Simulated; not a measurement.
Input:

Ba₃ZnN₂O:
```
Ba3ZnN2O
1.0
    4.10737     0.00000     0.00000
    0.00000     4.10737     0.00000
    0.00000     0.00000     9.16674
Ba Zn N O
3 1 2 1
Direct
  0.00000   0.00000   0.21817
  0.00000   0.00000   0.78183
  0.50000   0.50000   0.50000
  0.50000   0.50000   0.00000
  0.50000   0.50000   0.80108
  0.50000   0.50000   0.19892
  0.00000   0.00000   0.50000
```

This is the r²SCAN-relaxed structure.

**Question.** All from the unnamed program at the r²SCAN level (PAW), unless another level is named. Give the Bader charges.

**Answer.** Ba +1.39 to +1.46, Zn +0.52, N -1.65, O -1.46 e.

Space group P4/mmm. The first step of the workflow began from a Materials Project structure, measured or hypothetical; the Crystallography Open Database copy checked does not list it. Whether it is the stable phase at ambient conditions was not checked. The r²SCAN relaxation kept the symmetry of its start; its stability against distortions is not shown here. Spin–orbit coupling is left out wherever it is not named.

Potentials: the later of the program's two PAW sets.
